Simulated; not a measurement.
Forces come from PBEsol in a PAW code: constant energy and volume (NVE), velocities drawn at 800 K, steps of 1 fs. Spin polarisation is off, nuclei are classical, and the run is far too short for thermal averages. The structure comes from a prototype and may be hypothetical.

```yaml
crystal:
  lattice:
    - [7.9616760044, 1.0e-10, 0.0]
    - [-3.9808380022, 6.8950136764, 0.0]
    - [0.0, 0.0, 9.540888155]
  atoms:
    - { symbol: Ca, position: [0.1666666667, 0.3333333333, -0.03125] }
    - { symbol: Ca, position: [0.3333333333, 0.1666666667, 0.21875] }
    - { symbol: O, position: [0.1666666667, 0.3333333333, 0.21875] }
    - { symbol: O, position: [0.3333333333, 0.1666666667, 0.46875] }
    - { symbol: Ca, position: [0.1666666667, 0.3333333333, 0.46875] }
    - { symbol: Ca, position: [0.3333333333, 0.1666666667, 0.71875] }
    - { symbol: O, position: [0.1666666667, 0.3333333333, 0.71875] }
    - { symbol: O, position: [0.3333333333, 0.1666666667, 0.96875] }
    - { symbol: Ca, position: [0.1666666667, 0.8333333333, -0.03125] }
    - { symbol: Ca, position: [0.3333333333, 0.6666666667, 0.21875] }
    - { symbol: O, position: [0.1666666667, 0.8333333333, 0.21875] }
    - { symbol: O, position: [0.3333333333, 0.6666666667, 0.46875] }
    - { symbol: Ca, position: [0.1666666667, 0.8333333333, 0.46875] }
    - { symbol: Ca, position: [0.3333333333, 0.6666666667, 0.71875] }
    - { symbol: O, position: [0.1666666667, 0.8333333333, 0.71875] }
    - { symbol: O, position: [0.3333333333, 0.6666666667, 0.96875] }
    - { symbol: Ca, position: [0.6666666667, 0.3333333333, -0.03125] }
    - { symbol: Ca, position: [0.8333333333, 0.1666666667, 0.21875] }
    - { symbol: O, position: [0.6666666667, 0.3333333333, 0.21875] }
    - { symbol: O, position: [0.8333333333, 0.1666666667, 0.46875] }
    - { symbol: Ca, position: [0.6666666667, 0.3333333333, 0.46875] }
    - { symbol: Ca, position: [0.8333333333, 0.1666666667, 0.71875] }
    - { symbol: O, position: [0.6666666667, 0.3333333333, 0.71875] }
    - { symbol: O, position: [0.8333333333, 0.1666666667, 0.96875] }
    - { symbol: Ca, position: [0.6666666667, 0.8333333333, -0.03125] }
    - { symbol: Ca, position: [0.8333333333, 0.6666666667, 0.21875] }
    - { symbol: O, position: [0.6666666667, 0.8333333333, 0.21875] }
    - { symbol: O, position: [0.8333333333, 0.6666666667, 0.46875] }
    - { symbol: Ca, position: [0.6666666667, 0.8333333333, 0.46875] }
    - { symbol: Ca, position: [0.8333333333, 0.6666666667, 0.71875] }
    - { symbol: O, position: [0.6666666667, 0.8333333333, 0.71875] }
    - { symbol: O, position: [0.8333333333, 0.6666666667, 0.96875] }
kpoints:
  mp_grid: { grid: [3, 3, 2] }
hamiltonian:
  xc: pbesol
scf:
  occupations: { method: fermi_dirac, width: 0.069 }
md:
  ensemble: nve
  temperature: 800
  timestep: 1.0
  n_steps: 20
  initial_velocities: maxwell_boltzmann
  seed: 3648
```

Command: `dft run input.yaml --threads 4 --pin off --max-ram 3686MiB --backend cpu --events-out ev --progress --plain --runs-dir out`.

Q: It ran on 4 threads of Arm Neoverse V1, with other jobs on the host, load about 0.5 per core. About how long did it take, and what peak of host memory did it reach?

A: About 6.1 min, with a peak of 2.3 GiB.

Q: How do temperature and energy develop?

A: The temperature goes from 800 K to 205 K in 20 fs. The atoms start on their lattice sites with kinetic energy alone, so much of it first passes into potential energy. The conserved energy stays within 0.08 meV an atom. By the last step the atoms have moved 0.14 Å in the root mean square, the drift of the whole cell taken out, 0.31 Å at most.
```
step  t (fs)  T (K)  free energy F from step 0 (meV/atom)  kinetic energy (meV/atom)  largest force (eV/Å)
   0       0    800                                   0.0                      100.2                  0.00
   1       1    797                                   0.4                       99.8                  0.16
   2       2    789                                   1.4                       98.8                  0.31
   3       3    775                                   3.1                       97.0                  0.46
   4       4    756                                   5.5                       94.6                  0.61
   5       5    732                                   8.5                       91.7                  0.75
   6       6    704                                  12.1                       88.1                  0.88
   7       7    671                                  16.1                       84.1                  1.01
   8       8    636                                  20.6                       79.6                  1.14
   9       9    597                                  25.4                       74.8                  1.29
  10      10    557                                  30.5                       69.8                  1.44
  11      11    516                                  35.7                       64.6                  1.58
  12      12    473                                  40.9                       59.3                  1.71
  13      13    432                                  46.2                       54.1                  1.83
  14      14    391                                  51.3                       49.0                  1.93
  15      15    352                                  56.1                       44.1                  2.01
  16      16    316                                  60.7                       39.5                  2.08
  17      17    282                                  64.9                       35.4                  2.12
  18      18    252                                  68.6                       31.6                  2.13
  19      19    226                                  71.9                       28.4                  2.13
  20      20    205                                  74.6                       25.6                  2.10
```

Positions (Å) and forces (eV/Å) at step 20:
```
Ca   0.076   2.292  -0.140    -1.140  -0.011  -1.363
Ca   1.929   1.178   2.051     1.190  -1.125   0.949
O    0.127   2.332   2.152    -1.074  -0.265  -0.241
O    2.089   1.047   4.510    -0.486   0.995  -0.102
Ca   0.008   2.249   4.399     0.575   0.171   0.880
Ca   2.042   1.110   6.874    -0.789   0.466  -0.235
O   -0.031   2.189   6.948     0.415   0.536  -0.274
O    1.812   0.993   9.440     1.155   1.011  -1.297
Ca  -1.879   5.758  -0.360    -1.071  -0.359   1.008
Ca  -0.125   4.505   2.081     0.447   1.601   0.077
O   -2.155   5.701   2.104     1.094   0.334  -0.208
O   -0.083   4.595   4.332     0.553  -0.613   0.706
Ca  -1.998   5.738   4.448     0.222   0.027  -0.732
Ca  -0.129   4.582   6.825     1.806  -0.797  -0.137
O   -1.840   5.805   6.699    -1.160  -0.015   1.122
O   -0.033   4.616   9.248     0.499  -0.462  -0.075
Ca   4.015   2.359  -0.359    -0.243   0.018   0.701
Ca   5.879   1.153   2.189     0.457  -0.221  -0.606
O    4.047   2.473   2.142    -0.435  -2.049  -0.106
O    6.133   1.010   4.507    -0.784   0.869  -0.110
Ca   3.926   2.280   4.500     0.409   0.208  -0.091
Ca   5.954   1.278   6.819     0.028  -1.103   0.256
O    3.890   2.387   6.875     0.518  -0.053  -0.045
O    5.853   1.086   9.198     0.317   1.121   0.189
Ca   2.000   5.835  -0.389    -0.016  -0.919   0.651
Ca   3.956   4.542   2.125    -0.216   1.867  -0.610
O    2.008   5.874   2.065    -0.343  -0.759   0.113
O    4.059   4.593   4.485    -0.422  -0.514   0.456
Ca   2.115   5.684   4.486    -1.063  -0.028  -0.151
Ca   4.071   4.678   6.874    -0.687  -0.041  -0.114
O    1.904   5.675   6.824     0.479   0.306   0.039
O    4.083   4.630   9.244    -0.235  -0.192  -0.650
```
